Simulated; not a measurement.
In PBE+D3(BJ) in a plane-wave PAW code, Ge2BN in the trigonal phase (R3m; B on 3a, N on 3a, Ge on 3a, Ge on 3a) relaxes to a = 3.349 Å, c = 16.511 Å. Its formation energy from the elements is 24 kJ/mol of atoms, with no fitted shifts.

Electronic character: metallic (no gap).

An equation-of-state fit gives a bulk modulus of 109 GPa.

The start of the workflow was typed in or built on a structure type; neither database checked (COD, Materials Project) lists it. Its standing as an ambient phase is unchecked. The cell was relaxed with PBE+D3(BJ) under the symmetry of its start; whether a distortion lowers the energy is not shown. Its formation energy is positive at this level, so the cell may be metastable or incomplete. The references are the lowest solids computed at this level, not always the standard phases (solids in place of the gases). Spin–orbit coupling is left out wherever it is not named.

Potentials: the earlier of the program's two PAW sets.
